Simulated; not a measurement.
Consider the following.

SrO:
Space group Fm-3m (No. 225); a = b = c = 5.153 Å, α = β = γ = 90.00°

```csv
atom,site,symmetry,x,y,z
Sr,4b,m-3m,0.5000,0.5000,0.5000
O,4a,m-3m,0.0000,0.0000,0.0000
```
(The calculation used a cell of 2 atoms; values per cell refer to that cell.)

This is the HSE06-relaxed structure.

All from plane-wave PAW HSE06, unless another level is named. Estimate the smallest direct gap on the standard path.

4.89 eV.

Predict the gap with spin–orbit coupling.

4.77 eV (at the special points and the edges found without it).

Give the band gap.

4.79 eV (indirect).

Next, the conduction-band minimum?

at X (3 equivalent valleys).

Predict the valence-band maximum.

at Γ.

Symmetry was held in the HSE06 relaxation. The hybrid was solved on a coarse mesh, the path and, where they were found, the r²SCAN edge points; its band edges are the extreme levels among these. Scalar-relativistic: spin–orbit coupling is off unless named, which matters more the heavier the elements.

Potentials: the later of the program's two PAW sets.
